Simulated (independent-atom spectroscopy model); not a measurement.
**Angle-resolved photoemission from 0.86 nm CeO₂ on Si**

Calculated: angle-resolved photoelectron peak ratio of a uniform film on a substrate, with effective attenuation lengths from TPP-2M inelastic mean free paths (nominal band gaps) corrected for elastic scattering by the single-scattering albedo, Dirac-Hartree-Slater cross sections, magic-angle geometry in the dipole approximation. Angles are from the surface normal. Film CeO₂ (6.63 g/cm³) on Si (2.33 g/cm³), photon energy 1253.6 eV, peaks Ce 3d5/2 (film) and Si 2s (substrate).

Attenuation lengths: 0.694 nm for the film peak in the film, 1.60 nm for the substrate peak in the film and 2.33 nm in the substrate.

The ratio is R = R∞·[1 − exp(−d/(L_f cos θ))]/exp(−d/(L_s cos θ)), with L_f and L_s the first two lengths and R∞ = 4.534 the ratio of the bulk signals, which holds the third.

```
emission angle (°)  film/substrate ratio
                 0                  5.51
                10                  5.60
                20                  5.89
                30                  6.42
                40                  7.33
                45                  8.02
                50                  8.94
                55                  10.2
```
